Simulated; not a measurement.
BaS2 in space group C2/c (No. 15; Ba on 4e, S on 8f), PBE (plane waves, PAW). The conduction-band minimum lies at Y2, with 1 equivalent valley. Second derivatives d²E/dk² of the lowest band at one valley (eV·Å²), along Cartesian directions:

```
direction  d²E/dk²
---------  -------
[100]        36.14
[010]        13.89
[001]        1.821
[110]        24.84
[101]        18.40
[011]        7.854
```

**Question.** Find the principal effective masses, the density-of-states mass and the conductivity mass.

**Answer.** Off-diagonal terms follow from H_xy = H[110] − (H_xx + H_yy)/2, and m*/mₑ = 7.620 eV·Å² over each eigenvalue: 0.21, 0.55, 4.2. One valley's DOS mass (m₁m₂m₃)^(1/3) = 0.79, conductivity mass 3/(Σ 1/mᵢ) = 0.44 mₑ.

**Question.** What effective density of states Nc follows at 300 K for parabolic valleys?

**Answer.** Nc = 2.509e19 × 1 × (0.79)^(3/2) ≈ 1.8e19 cm⁻³.

The workflow started from an entry of the Crystallography Open Database (COD). Whether it is the stable phase at ambient conditions was not checked. The PBE relaxation kept the symmetry of its start; whether a distortion lowers the energy is not shown. Scalar-relativistic: spin–orbit coupling is off unless named, which matters more the heavier the elements.

Potentials: the later of the program's two PAW sets.

Edges and masses are those of Kohn–Sham bands, whose gap is no quasiparticle gap.
